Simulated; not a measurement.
SiC:
```
CELL_PARAMETERS angstrom
      3.05634     0.00000     0.00000
     -1.52817     2.64687     0.00000
      0.00000     0.00000     5.01605
ATOMIC_POSITIONS crystal
  Si 0.33333 0.66667 0.49960
  Si 0.66667 0.33333 0.99960
  C  0.33333 0.66667 0.87540
  C  0.66667 0.33333 0.37540
```

Cartesian axes are those of the cell as given.

### Question
Give the high-frequency dielectric tensor and the Born effective charge tensors of the independent atoms from DFPT, LDA in a plane-wave PAW code.

### Answer

ε∞:
```
6.89  0.00  0.00
0.00  6.89  0.00
0.00  0.00  7.24
```
Z* of atom 1 (Si), rows: field, columns: displacement, in e:
```
2.69  0.00  0.00
0.00  2.69  0.00
0.00  0.00  2.89
```
Z* of atom 3 (C), rows: field, columns: displacement, in e:
```
-2.69   0.00   0.00
 0.00  -2.69   0.00
 0.00   0.00  -2.89
```

Space group P6_3mc (wurtzite). Symmetry was held in the LDA relaxation.

Potentials: the earlier of the program's two PAW sets. The files were generated under PBE; for other functionals the program regenerates the frozen cores, and for LDA and PBEsol the local potential too.
